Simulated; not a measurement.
Given:

RuSi (CsCl type)

```xyz
4
Lattice="5.7869 0.0000 0.0000 2.8934 2.8934 0.0000 0.0000 0.0000 2.8934" Properties=species:S:1:pos:R:3 pbc="T T T"
Si     7.2336     1.4467     1.4467
Si     4.3402     1.4467     1.4467
Ru     0.0000     0.0000     0.0000
Ru     2.8934     0.0000     0.0000
```

The atoms are displaced by Q × the pattern below (from a DFPT mode at M = (0.5, 0.5, 0.0), largest move 1; Q in Å), at fixed cell. (q is in reciprocal vectors of the primitive cell; the cell shown is doubled to hold the pattern.)

```csv
atom,x,y,z
Ru3,0.000,0.000,-1.000
Ru4,0.000,0.000,1.000
```

Atoms not listed stay in place.

The numbers are results of LDA (plane waves to 420 eV, PAW, scalar-relativistic), not measurements. k mesh 16×16×16 (Γ-centred), Fermi-Dirac smearing 0.05 eV. The energy includes the smearing's −TS. With partly filled bands, energies and forces of such displacements shift with the k mesh and the smearing. RuSi is run without spin polarisation. RuSi was relaxed with its symmetry unable to fall. This structure of RuSi comes from the Materials Project and wasn't matched to a measured cell, so whether it has been observed is unchecked; the measured ambient cells at hand have space group No. 198. The zero of ΔE is the undisplaced structure.

The scan covers Q from -0.280 to 0.280 Å in 13 points.

Question: Which space group does the distorted structure have?

Answer: P4/nmm (No. 129), lowered from Pm-3m.

Question: What is the energy change at Q = 0.280 Å?

Answer: 649 meV/cell.

Question: What harmonic wavenumber does the curvature at Q = 0 give?

Answer: 140 cm⁻¹.

(A displaced cell: forces are minus the slopes of the energy, force constants its curvatures, and phonons follow from these.)
